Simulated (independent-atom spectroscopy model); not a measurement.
Ce₂Si₃Rh: ion backscattering

Material: Ce₂Si₃Rh, density 6.311 g/cm³ (from a DFT-relaxed cell). Calculated for a thin film: kinematic factor at the mean atomic weight, Rutherford cross section in the laboratory frame with L'Ecuyer screening, area = atoms × cross section. Energy loss, isotope splitting and nuclear resonances are left out, resolution is ideal, and atoms about as light as the ion give no peak.

Conditions: 1 MeV ⁴He ions, scattering angle 160°.

```tsv
energy (keV)	assignment	relative intensity	kinematic factor	cross section (b/sr)
573	Si	8.6	0.5731	1.04
860	Rh	30.3	0.8599	10.9
895	Ce	100.0	0.8951	18.1
```
